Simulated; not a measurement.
One stationary structure of SnSe. Space group Fm-3m (No. 225), rock salt type. All values below come from PBE (plane waves to 420 eV, PAW, scalar-relativistic).

```cif
data_SeSn
_chemical_formula_sum 'Sn1 Se1'
_space_group_name_H-M_alt 'P 1'
_space_group_IT_number 1
_cell_length_a 4.28537
_cell_length_b 4.28537
_cell_length_c 4.28537
_cell_angle_alpha 60.000
_cell_angle_beta 60.000
_cell_angle_gamma 60.000
loop_
_space_group_symop_operation_xyz
  'x, y, z'
loop_
_atom_site_label
_atom_site_type_symbol
_atom_site_fract_x
_atom_site_fract_y
_atom_site_fract_z
_atom_site_occupancy
Sn1 Sn 0.00000 0.00000 0.00000 1
Se1 Se 0.50000 0.50000 0.50000 1
```

```yaml
volume_per_atom: 27.82 Å³
density: 5.90 g/cm³
shortest_distances: Se–Sn 3.03 Å
k-mesh: 9×9×9
```

No spin polarisation in the result.

The run could not lose the symmetry of its start.

All atoms sit on sites fixed by symmetry, so only the cell could relax.

The first start was generated by placing the elements on the sites of a structure type. A measured structure of SnSe has the same space group, Fm-3m (No. 225); the sites were not compared with it. Another known form has space group No. 62.
